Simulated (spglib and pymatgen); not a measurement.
```
GaFe3
1.0
    0.00000     2.89160     2.89160
    2.89160     0.00000     2.89160
    2.89160     2.89160     0.00000
Ga Fe
1 3
Direct
  0.00000   0.00000   0.00000
  0.50000   0.50000   0.50000
  0.75000   0.75000   0.75000
  0.25000   0.25000   0.25000
```

Problem. Compute the reciprocal basis b1, b2, b3 (a_i·b_j = 2π δ_ij).

Solution. rows in 1/Å:
```
-1.0865   1.0865   1.0865
 1.0865  -1.0865   1.0865
 1.0865   1.0865  -1.0865
```

Zone volume 5.130 Å⁻³.

Problem. How many irreducible k-points remain of a Γ-centred 8×8×8 mesh, with time reversal?

Solution. 29 of 512.

Structure: Materials Project mp-672661, relaxed with DFT. (spglib and pymatgen; tolerance 0.01 Å.)
